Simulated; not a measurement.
BiGaSe3:
```xyz
5
Lattice="4.0629 0.0000 0.0000 -2.0315 3.5186 0.0000 0.0000 0.0000 40.0000" Properties=species:S:1:pos:R:3 pbc="T T F"
Se     2.0315     1.1729    16.5304
Ga     0.0000     0.0000    17.5772
Se     0.0000     0.0000    19.9292
Bi     0.0000     2.3457    21.8355
Se     2.0315     1.1729    23.4696
```
The layer is periodic in x and y and isolated along z.

Relaxed with PBE.

**Question.** All from PBE (plane waves, PAW), unless another level is named. Give the gap with spin–orbit coupling.

**Answer.** 0.23 eV.

**Question.** Next, the electron affinity (Kohn–Sham)?

**Answer.** 5.66 from the upper, 4.87 eV from the lower vacuum level.

**Question.** And the electron effective mass, in the valley at Γ?

**Answer.** 0.14 mₑ.

**Question.** And the ionisation potential (Kohn–Sham)?

**Answer.** 5.92 from the upper, 5.13 eV from the lower vacuum level.

Space group P3m1 (polar In2Se3 (zinc-blende-like, planes Se-Ga-Se-Bi-Se)-type). The layer was typed in or built on a layer type; whether it exists free-standing was not checked. Symmetry was held in the PBE relaxation; its stability against distortions is not shown here. Spin–orbit coupling is left out wherever it is not named.

Potentials: the later of the program's two PAW sets.
